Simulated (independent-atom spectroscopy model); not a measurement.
## Electron backscattering and penetration of CeMn₂Si₂

Material: CeMn₂Si₂, density 5.713 g/cm³ (from a DFT-relaxed cell). Monte Carlo simulation with 6000 electron tracks, free-atom Dirac elastic cross sections and the Joy-Luo stopping power; no straggling, secondaries or channelling.

Beam tilt 0° from the normal.

| beam (keV) | backscatter coefficient | mean exit energy / beam energy | depth holding 99 % of tracks (nm) | median deposition depth (nm) | radius holding 90 % of exits (nm) |
| --- | --- | --- | --- | --- | --- |
| 2 | 0.32 | 0.70 | 46 | 14 | 22 |
| 20 | 0.33 | 0.71 | 1600 | 500 | 900 |
| 30 | 0.34 | 0.71 | 3200 | 980 | 1700 |

Run: 2.0 s of CPU time on 1 thread of Intel(R) Xeon(R) Processor @ 2.60GHz (shared host), peak memory 0.87 GiB.
